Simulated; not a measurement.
A starting guess for C as rhombohedral (ABC-stacked) graphite:

```yaml
crystal:
  lattice:
    - [1.22800, 0.70899, 3.34800]
    - [-1.22800, 0.70899, 3.34800]
    - [0.00000, -1.41797, 3.34800]
  atoms:
    - { symbol: C, position: [0.16667, 0.16667, 0.16667] }
    - { symbol: C, position: [0.83333, 0.83333, 0.83333] }
```

### Question
What pressure and largest force component does plane-wave PAW r²SCAN find here?

### Answer
0.4 GPa and 0.01 eV/Å.

### Question
Cell and atoms are relaxed under the start's symmetry. What changes?

### Answer
The volume grows by 5.3 % and the energy changes by -2 meV/atom; space group R-3m. Nearly all of the growth is between the layers, which long-range dispersion helps to bind; r²SCAN was run without a dispersion correction. Structure at the end of this first relaxation, on a coarse k-mesh:
```yaml
crystal:
  lattice:
    - [1.22792, 0.70894, 3.52532]
    - [-1.22792, 0.70894, 3.52532]
    - [0.00000, -1.41788, 3.52532]
  atoms:
    - { symbol: C, position: [0.16666, 0.16666, 0.16666] }
    - { symbol: C, position: [0.83334, 0.83334, 0.83334] }
```

The start of the workflow was typed in or built on a structure type; the Crystallography Open Database files this formula in space group No. 166, but the cells were not matched. It is not the phase usual at ambient conditions (space group No. 194, 227). Symmetry was held in the r²SCAN relaxation; its stability against distortions is not shown here.

Potentials: the later of the program's two PAW sets.
